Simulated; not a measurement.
NaZnSb:
```cif
data_Na2Sb2Zn2
_chemical_formula_sum 'Na2 Zn2 Sb2'
_space_group_name_H-M_alt 'P 1'
_space_group_IT_number 1
_cell_length_a 4.47092
_cell_length_b 4.47092
_cell_length_c 7.50007
_cell_angle_alpha 90.000
_cell_angle_beta 90.000
_cell_angle_gamma 90.000
loop_
_space_group_symop_operation_xyz
  'x, y, z'
loop_
_atom_site_label
_atom_site_type_symbol
_atom_site_fract_x
_atom_site_fract_y
_atom_site_fract_z
_atom_site_occupancy
Na1 Na 0.00000 0.50000 0.34261 1
Na2 Na 0.50000 0.00000 0.65739 1
Zn1 Zn 0.50000 0.50000 0.00000 1
Zn2 Zn 0.00000 0.00000 0.00000 1
Sb1 Sb 0.50000 0.00000 0.22315 1
Sb2 Sb 0.00000 0.50000 0.77685 1
```

Relaxed with PBE.

Question: Which orbitals make up the states near the Fermi level at the PBE level (PAW)?

Answer: Within 0.5 eV of the Fermi level: Sb 5p 76 %, Zn 4s 15 %, outside the projected shells 5 %. Projections are on Löwdin-orthogonalised atomic valence shells; empty p or d shells of many metals are not among them.

Question: Tabulate the density of states.

Answer: States/eV per cell of 6 atoms, in 0.25 eV bins, energy from the Fermi level.

```
E (eV)  total  Zn 3d  Sb 5p  Zn 4s
------  -----  -----  -----  -----
-7.85    0.00   0.00   0.00   0.00
-7.60    2.78   2.71   0.04   0.03
-7.35   45.33  44.15   0.63   0.25
-7.10   30.94  29.53   0.20   0.18
-6.85    0.95   0.78   0.01   0.00
-6.60    0.00   0.00   0.00   0.00
-6.35    0.00   0.00   0.00   0.00
-6.10    0.00   0.00   0.00   0.00
-5.85    0.00   0.00   0.00   0.00
-5.60    0.00   0.00   0.00   0.00
-5.35    0.00   0.00   0.00   0.00
-5.10    0.07   0.00   0.04   0.02
-4.85    2.62   0.10   1.34   0.79
-4.60    5.36   0.24   2.65   1.71
-4.35    4.12   0.13   2.04   1.10
-4.10    1.63   0.04   0.83   0.42
-3.85    0.77   0.02   0.42   0.22
-3.60    0.37   0.01   0.21   0.11
-3.35    0.68   0.01   0.46   0.09
-3.10    1.34   0.01   0.98   0.10
-2.85    1.69   0.02   1.31   0.09
-2.60    1.85   0.02   1.48   0.09
-2.35    3.08   0.05   2.46   0.10
-2.10    4.06   0.07   3.33   0.10
-1.85    3.81   0.07   3.16   0.09
-1.60    4.22   0.08   3.51   0.08
-1.35    3.18   0.06   2.72   0.05
-1.10    3.06   0.05   2.67   0.04
-0.85    2.01   0.04   1.77   0.02
-0.60    1.59   0.03   1.42   0.02
-0.35    1.63   0.04   1.44   0.06
-0.10    0.97   0.02   0.79   0.11
0.15     0.30   0.00   0.13   0.13
0.40     0.34   0.00   0.06   0.20
0.65     0.72   0.00   0.12   0.38
0.90     1.26   0.00   0.24   0.48
1.15     1.80   0.01   0.37   0.57
1.40     2.79   0.01   0.57   0.75
1.65     3.47   0.01   0.77   0.86
1.90     3.03   0.01   0.66   0.64
2.15     2.70   0.01   0.56   0.43
2.40     2.99   0.01   0.59   0.38
2.65     3.04   0.01   0.59   0.41
2.90     3.76   0.01   0.68   0.47
3.15     3.17   0.00   0.48   0.30
3.40     2.30   0.00   0.26   0.14
3.65     3.28   0.00   0.32   0.12
3.90     4.73   0.01   0.43   0.12
4.15     3.99   0.01   0.38   0.14
4.40     3.11   0.00   0.33   0.14
4.65     2.60   0.00   0.27   0.14
```

Space group P4/nmm. The first step of the workflow began from a Materials Project structure, measured or hypothetical; the Crystallography Open Database files this formula in space group No. 129, but the cells were not matched. Whether it is the stable phase at ambient conditions was not checked. Symmetry was held in the PBE relaxation; of distortions, only those at the zone centre were tested. Scalar-relativistic: spin–orbit coupling is off unless named, which matters more the heavier the elements.

Potentials: the later of the program's two PAW sets.
